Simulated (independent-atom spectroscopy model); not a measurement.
Simulated ion backscattering from a thin film (Rutherford cross sections with L'Ecuyer screening, mean atomic weights, no energy loss or resonances); ideal resolution, and atoms about as light as the ion give no peak. Conditions: 0.1 MeV ¹H ions, scattering angle 170°.

Q: Which composition gives this spectrum?

```tsv
energy (keV)	relative intensity
91.5	21.4
93.4	100.0
94.6	56.7
```

In this model the signal per atom, relative to the largest, is 0.440 for the peak at 91.5, 0.772 for the peak at 93.4, 1.00 for the peak at 94.6.

A. Sc₃Ni₄Ge₄
B. Sc₆Ni₁₆Ge₇
C. Sc₉Ni₅Ge₈
D. ScNiGe

A: B. Assignments: 91.5 Sc, 93.4 Ni, 94.6 Ge. Intensity over signal per atom gives Sc 21.4/0.440 ≈ 49, Ni 100.0/0.772 ≈ 130, Ge 56.7/1.00 ≈ 57, in the ratio 6 : 16 : 7.
